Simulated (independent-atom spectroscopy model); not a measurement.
# MgSc₂Se₄: electron backscattering and penetration

Material: MgSc₂Se₄, density 4.086 g/cm³ (from a DFT-relaxed cell). Simulated by single-scattering Monte Carlo in a thick homogeneous target (6000 tracks per energy, so values carry statistical noise): Dirac partial-wave elastic cross sections of free atoms and continuous slowing down by the Joy-Luo formula, without straggling or secondary electrons. Tracks are followed down to 3 % of the beam energy or 100 eV, whichever is larger.

Input settings:

```yaml
task: "sem"
elements: ["Mg", "Sc", "Se"]
counts: [1, 2, 4]
density: 4.086   # g/cm^3
beam_energy: [5, 10, 50]   # keV
tilt: 0   # deg
```

Beam tilt 0° from the normal.

```
beam (keV)  backscatter coefficient  mean exit energy / beam energy  depth holding 99 % of tracks (nm)  median deposition depth (nm)  radius holding 90 % of exits (nm)
         5                     0.31                            0.70                                250                            77                                130
        10                     0.31                            0.69                                730                           230                                410
        50                     0.30                            0.68                              11000                          3400                               6100
```

Run: 2.1 s of CPU time on 1 thread of Intel(R) Xeon(R) Processor @ 2.60GHz (shared host), peak memory 0.87 GiB.
